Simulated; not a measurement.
Input:

CsSnBr₃ (cubic perovskite, Pm-3m), a = b = c = 5.887 Å, α = β = γ = 90.00°.

This is the PBE-relaxed structure.

**Question.** All from DFT-PBE with PAW potentials, unless another level is named. Give the Bader charges.

**Answer.** Cs +0.88, Sn +1.12, Br -0.67 e.

Symmetry was held in the PBE relaxation; of distortions, only those at the zone centre were tested. Spin–orbit coupling is left out wherever it is not named.

Potentials: the later of the program's two PAW sets.
